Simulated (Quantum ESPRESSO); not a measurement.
Simulation results for AlSi4Ge2N (made-up cell), MgGa2SiN4 (made-up cell)

Computed with Quantum ESPRESSO 7.5. Calculation on a made-up crystal cell, not a measurement: periodic Kohn-Sham density functional theory in plane waves with PseudoDojo standard norm-conserving scalar-relativistic pseudopotentials, each functional with its own files (v0.5 for PBE, v0.4.1 for LDA and PBEsol), no spin polarisation, no spin-orbit coupling, atoms not relaxed, stress positive in tension, energies less a fixed whole-eV offset for each atom's element; levels are Kohn-Sham levels at fractions of this cell's reciprocal vectors, counted from the reference band (half the neutral cell's valence electrons, rounded up) at Gamma; error bars cover cutoff and k-mesh only, not smearing or the files; added strain carries the atoms with the cell, and shear is the tensor component; each bar is the largest change over components, and at least 0.002 eV, 0.002 eV per angstrom or 0.02 GPa; energies are for the whole cell, and the offsets were chosen from early runs and are not element reference energies.

Settings shared by all entries: lattice type zincblende/diamond; functional pbe; cutoff 1143 eV; scf tolerance 1e-07 eV; electrons removed 0.

(1) AlSi4Ge2N (made-up cell)

Unstrained structure:
```
cell vectors (Å)
   5.4012    -0.0231     0.0028
  -0.0231     5.3999    -0.0056
   0.0028    -0.0056     5.5480
atoms (fractions of the cell vectors)
Si  0.00080  0.00216  0.00498
Ge  0.00677  0.50242  0.51310
Si  0.52196  0.00821  0.49639
Si  0.48392  0.47447  0.00611
Al  0.25737  0.24662  0.24844
Ge  0.24337  0.75097  0.74142
Si  0.76605  0.24543  0.74891
N   0.75946  0.75314  0.25234
```

```
fermi dirac smearing     : 0.1 eV
added strain kind        : shear xy
added strain             : 0.0227
k mesh                   : 6 x 6 x 6, shifted by half a step
structure shown          : before the added strain of 0.0227
free energy less offsets : 4.197 eV
smearing term minus ts   : -0.06956 eV
scf iterations           : 11
pressure                 : 0.5653 GPa
stress xx                : -0.9772 GPa
stress yy                : -0.6365 GPa
stress zz                : -0.08211 GPa
stress yz                : -0.02736 GPa
stress xz                : -1.503 GPa
stress xy                : -0.7161 GPa
error bar energy         : 0.00344 eV
error bar stress         : 0.02 GPa
error bar force          : 0.01436 eV/Å
error bars from          : tighter rerun of a related cell
```

Atoms:
```tsv
atoms element	atom site	atom energy offset (eV)
Si	1	-115
Ge	2	-2430
Si	3	-115
Si	4	-115
Al	5	-64
Ge	6	-2430
Si	7	-115
N	8	-283
```

Forces:
```tsv
site	x (eV/Å)	y (eV/Å)	z (eV/Å)
1	-1.097	-1.398	1.256
2	-1.587	0.2948	-2.102
3	1.115	-1.975	-0.6833
4	2.229	2.159	-1.153
5	-1.015	-0.7968	0.8585
6	1.73	0.9953	0.9894
7	-1.1	0.1504	0.5392
8	-0.2758	0.5707	0.2947
```

(2) MgGa2SiN4 (made-up cell)

Unstrained structure:
```
cell vectors (Å)
   4.5895     0.0211    -0.0048
   0.0211     4.5488    -0.0055
  -0.0048    -0.0055     4.5642
atoms (fractions of the cell vectors)
Ga  0.01923  0.02747  0.02588
Mg -0.02272  0.49300  0.50320
Ga  0.51069 -0.02840  0.50445
Si  0.50968  0.50317 -0.00561
N   0.26440  0.29029  0.24542
N   0.24853  0.76001  0.72126
N   0.76916  0.25219  0.74488
N   0.74734  0.74386  0.27818
```

```
fermi dirac smearing     : 0.025 eV
added strain kind        : biaxial xx and yy
added strain             : -0.023
k mesh                   : 4 x 4 x 4, shifted by half a step
structure shown          : before the added strain of -0.023
free energy less offsets : -1.42 eV
smearing term minus ts   : 0 eV
scf iterations           : 12
pressure                 : 3.911 GPa
stress xx                : -6.644 GPa
stress yy                : -4.899 GPa
stress zz                : -0.1888 GPa
stress yz                : 3.699 GPa
stress xz                : 4.716 GPa
stress xy                : -0.3065 GPa
error bar energy         : 0.003143 eV
error bar stress         : 0.02 GPa
error bar force          : 0.002452 eV/Å
error bars from          : tighter rerun of a related cell
```

Atoms:
```tsv
atoms element	atom site	atom energy offset (eV)
Ga	1	-2080
Mg	2	-1617
Ga	3	-2080
Si	4	-115
N	5	-283
N	6	-283
N	7	-283
N	8	-283
```

Forces:
```tsv
site	x (eV/Å)	y (eV/Å)	z (eV/Å)
1	-0.4953	-1.427	-1.262
2	2.85	0.4226	-0.1826
3	-0.5436	3.454	0.3284
4	-0.3194	0.09185	0.05757
5	2.49	-0.4218	-1.673
6	0.7983	-1.385	4.735
7	-3.813	-0.6993	4.078
8	-0.9665	-0.03618	-6.081
```

(3) MgGa2SiN4 (made-up cell)

Structure as in entry 2.

```
fermi dirac smearing     : 0.025 eV
added strain kind        : biaxial xx and yy
added strain             : -0.0079
k mesh                   : 4 x 4 x 4, shifted by half a step
structure shown          : before the added strain of -0.0079
free energy less offsets : -1.47 eV
smearing term minus ts   : 0 eV
scf iterations           : 13
pressure                 : -1.156 GPa
stress xx                : -0.7102 GPa
stress yy                : 0.6832 GPa
stress zz                : 3.495 GPa
stress yz                : 3.406 GPa
stress xz                : 3.985 GPa
stress xy                : 0.05511 GPa
error bar energy         : 0.003143 eV
error bar stress         : 0.02 GPa
error bar force          : 0.002452 eV/Å
error bars from          : tighter rerun of a related cell
```

Atoms:
```tsv
atoms element	atom site	atom energy offset (eV)
Ga	1	-2080
Mg	2	-1617
Ga	3	-2080
Si	4	-115
N	5	-283
N	6	-283
N	7	-283
N	8	-283
```

Forces:
```tsv
site	x (eV/Å)	y (eV/Å)	z (eV/Å)
1	-0.4177	-1.255	-1.214
2	2.699	0.477	-0.1796
3	-0.4981	3.146	0.3265
4	-0.363	0.006781	0.1279
5	2.355	-0.4636	-1.666
6	0.8926	-1.236	4.357
7	-3.649	-0.669	3.818
8	-1.018	-0.005996	-5.571
```

(4) MgGa2SiN4 (made-up cell)

Structure as in entry 2.

```
fermi dirac smearing     : 0.025 eV
added strain kind        : biaxial xx and yy
added strain             : -0.0056
k mesh                   : 4 x 4 x 4, shifted by half a step
structure shown          : before the added strain of -0.0056
free energy less offsets : -1.469 eV
smearing term minus ts   : 0 eV
scf iterations           : 13
pressure                 : -1.865 GPa
stress xx                : 0.1266 GPa
stress yy                : 1.466 GPa
stress zz                : 4.002 GPa
stress yz                : 3.363 GPa
stress xz                : 3.879 GPa
stress xy                : 0.1117 GPa
error bar energy         : 0.003143 eV
error bar stress         : 0.02 GPa
error bar force          : 0.002452 eV/Å
error bars from          : tighter rerun of a related cell
```

Atoms:
```tsv
atoms element	atom site	atom energy offset (eV)
Ga	1	-2080
Mg	2	-1617
Ga	3	-2080
Si	4	-115
N	5	-283
N	6	-283
N	7	-283
N	8	-283
```

Forces:
```tsv
site	x (eV/Å)	y (eV/Å)	z (eV/Å)
1	-0.4065	-1.23	-1.207
2	2.677	0.4824	-0.1784
3	-0.4936	3.101	0.3275
4	-0.3699	-0.006113	0.138
5	2.335	-0.4695	-1.663
6	0.9074	-1.213	4.302
7	-3.624	-0.6641	3.78
8	-1.025	-0.001717	-5.499
```

(5) MgGa2SiN4 (made-up cell)

Structure as in entry 2.

```
fermi dirac smearing     : 0.025 eV
added strain kind        : biaxial xx and yy
added strain             : 0.0017
k mesh                   : 4 x 4 x 4, shifted by half a step
structure shown          : before the added strain of 0.0017
free energy less offsets : -1.451 eV
smearing term minus ts   : 0 eV
scf iterations           : 13
pressure                 : -4.016 GPa
stress xx                : 2.671 GPa
stress yy                : 3.854 GPa
stress zz                : 5.524 GPa
stress yz                : 3.235 GPa
stress xz                : 3.562 GPa
stress xy                : 0.2575 GPa
error bar energy         : 0.003143 eV
error bar stress         : 0.02 GPa
error bar force          : 0.002452 eV/Å
error bars from          : tighter rerun of a related cell
```

Atoms:
```tsv
atoms element	atom site	atom energy offset (eV)
Ga	1	-2080
Mg	2	-1617
Ga	3	-2080
Si	4	-115
N	5	-283
N	6	-283
N	7	-283
N	8	-283
```

Forces:
```tsv
site	x (eV/Å)	y (eV/Å)	z (eV/Å)
1	-0.3722	-1.152	-1.187
2	2.608	0.5039	-0.1781
3	-0.471	2.961	0.3236
4	-0.3899	-0.04401	0.1694
5	2.273	-0.4852	-1.655
6	0.946	-1.146	4.131
7	-3.545	-0.65	3.662
8	-1.049	0.01195	-5.266
```

(6) MgGa2SiN4 (made-up cell)

Structure as in entry 2.

```
fermi dirac smearing     : 0.025 eV
added strain kind        : biaxial xx and yy
added strain             : 0.0039
k mesh                   : 4 x 4 x 4, shifted by half a step
structure shown          : before the added strain of 0.0039
free energy less offsets : -1.442 eV
smearing term minus ts   : 0 eV
scf iterations           : 13
pressure                 : -4.635 GPa
stress xx                : 3.406 GPa
stress yy                : 4.543 GPa
stress zz                : 5.957 GPa
stress yz                : 3.194 GPa
stress xz                : 3.469 GPa
stress xy                : 0.3056 GPa
error bar energy         : 0.003143 eV
error bar stress         : 0.02 GPa
error bar force          : 0.002452 eV/Å
error bars from          : tighter rerun of this cell
```

Atoms:
```tsv
atoms element	atom site	atom energy offset (eV)
Ga	1	-2080
Mg	2	-1617
Ga	3	-2080
Si	4	-115
N	5	-283
N	6	-283
N	7	-283
N	8	-283
```

Forces:
```tsv
site	x (eV/Å)	y (eV/Å)	z (eV/Å)
1	-0.3609	-1.129	-1.18
2	2.586	0.51	-0.1778
3	-0.4661	2.92	0.3237
4	-0.3967	-0.0556	0.1788
5	2.254	-0.4895	-1.652
6	0.9583	-1.126	4.081
7	-3.522	-0.6441	3.625
8	-1.054	0.01394	-5.198
```
